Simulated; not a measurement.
# NaTiO2 and its competing phases

All numbers below come from an electronic-structure code, DFT PBE, scalar-relativistic, plane waves, PAW. Settings: cutoff 420 eV, Γ-centred meshes spaced at most about 0.3 Å⁻¹, and about 0.25 Å⁻¹ or finer for metals (2π included), Gaussian smearing. No spin polarisation.

The zero of energy is the elements' standard structures at the same level (O₂ as a molecule); no fitted shifts are applied.

Temperature and zero-point effects are left out. In such compounds of Ti a zero gap at this level may well be an artefact, since no Hubbard U is applied. In NaTiO2 Pmmm an odd number of electrons in the primitive cell allows no gap without spin; a larger cell or a magnetic state could open one.

The competitors are the elements and 31 reference phases of this chemical system (from databases or known types, among them Na2Ti3O7, Na2Ti6O13, Na2TiO3, Na4Ti5O12, Na4TiO4, Na8Ti5O14, NaTi2O4, NaTi5O10), relaxed at the same level; some compounds that the Crystallography Open Database lists (Ti9O17) aren't among them, so the margin is a lower bound.

The candidate was reached from: KAgO2 type (Pmmm).

Space group Pmmm (No. 47). a = 2.848 Å, b = 3.166 Å, c = 5.663 Å, α = 90.00°, β = 90.00°, γ = 90.00°
```csv
atom,site,symmetry,x,y,z
Na,1e,mmm,0.0000,0.5000,0.0000
Ti,1c,mmm,0.0000,0.0000,0.5000
O,2s,mm2,0.5000,0.0000,0.7309
```

Task: Into what would it decompose?

Result: Its formation energy is -2.252 eV/atom. The lowest competing mixture at this composition is this:

| phase | space group | source | share of atoms | ΔE_f (eV/atom) |
| --- | --- | --- | --- | --- |
| Na | - | element | 0.0278 | -0.0014 |
| TiO | P-62m (No. 189) | Materials Project | 0.2222 | -2.559 |
| Na8Ti5O14 | P-1 (No. 2) | Materials Project | 0.7500 | -2.510 |

The lowest database cell of Na (-0.0014) lies slightly below the reference, hence the non-zero entry.

The mixture lies at -2.451 eV/atom, and the candidate lies at least 199 meV/atom above it. The candidate matches no cell in the subsets of the Crystallography Open Database and the Materials Project at hand. Shaken at random and relaxed again it fell by 38 meV/atom, so it probably isn't a firm minimum.
